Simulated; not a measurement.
This cell of Mg2Si (antifluorite type, space group Fm-3m) is off equilibrium:

```
CELL_PARAMETERS angstrom
      0.00000     3.18242     3.18242
      3.18242     0.00000     3.18242
      3.18242     3.18242     0.00000
ATOMIC_POSITIONS crystal
  Si 0.00000 0.12883 0.00000
  Mg 0.25000 0.25000 0.25000
  Mg 0.75000 0.75000 0.75000
```

All values below come from PBE (plane waves to 420 eV, PAW, scalar-relativistic). k mesh 7×7×7 (Γ-centred), Fermi-Dirac smearing 0.05 eV. The energy includes the smearing's −TS. Stress and pressure are positive under compression. Mg2Si was relaxed with its symmetry unable to fall.

**Question.** Predict the force on every atom, in eV/Å.

**Answer.** 
```tsv
atom	Fx	Fy	Fz
Si1	-2.790	0.000	-2.790
Mg2	1.395	1.504	1.395
Mg3	1.395	-1.504	1.395
```

**Question.** Give the stress tensor in GPa and the pressure.

**Answer.** 
```
   4.96     0.00     6.62
   0.00     9.58     0.00
   6.62     0.00     4.96
```
The pressure, a third of the trace, is 6.50 GPa.

**Question.** In it atom 1 sits (0.410, 0.000, 0.410) Å away from its relaxed site. What is its energy relative to the relaxed cell?

**Answer.** 986 meV/cell.

(A displaced cell: forces are minus the slopes of the energy, force constants its curvatures, and phonons follow from these.)
